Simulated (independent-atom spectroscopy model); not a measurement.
Calculated thin-foil intensities (RBEB ionisation, xraylib yields and rates) for an ideal detector. Only a fixed set of main lines is modelled (Kα, Kβ; from Sc Lℓ, Lη, Lα, Lβ1-4,6,15, Lγ1-3; from Gd Mα and Mβ, which are rough), and Siegbahn partners within 80 eV are merged at their weighted mean. Lines under 0.5 % are left out. Conditions: 80 keV beam, spectrum up to 10 keV.

Task: Every element of the compound shows at least one peak. Which elements are present, and in what ratio?

```tsv
energy (keV)	relative intensity
2.377	3.4
2.519	1.0
2.696	91.2
2.834	33.0
2.906	7.6
2.923	0.63
3.001	6.1
3.144	2.3
3.364	1.3
4.121	3.9
4.529	1.2
4.649	100.0
5.042	43.9
5.062	6.7
5.143	10.3
5.212	0.89
5.384	16.3
5.792	7.3
6.069	4.0
```

In this model the signal per atom, relative to the largest, is 1.00 for the peak at 2.696, 0.822 for the peak at 4.649.

Result: La₄Rh₃. Assignments: 2.377 Rh Lℓ, 2.519 Rh Lη, 2.696 Rh Lα1,2, 2.834 Rh Lβ1, 2.906 Rh Lβ3,4, 2.923 Rh Lβ6, 3.001 Rh Lβ2,15, 3.144 Rh Lγ1, 3.364 Rh Lγ2,3, 4.121 La Lℓ, 4.529 La Lη, 4.649 La Lα1,2, 5.042 La Lβ1, 5.062 La Lβ4, 5.143 La Lβ3, 5.212 La Lβ6, 5.384 La Lβ2,15, 5.792 La Lγ1, 6.069 La Lγ2,3. Intensity over signal per atom gives Rh 91.2/1.00 ≈ 91, La 100.0/0.822 ≈ 120, in the ratio 3 : 4.
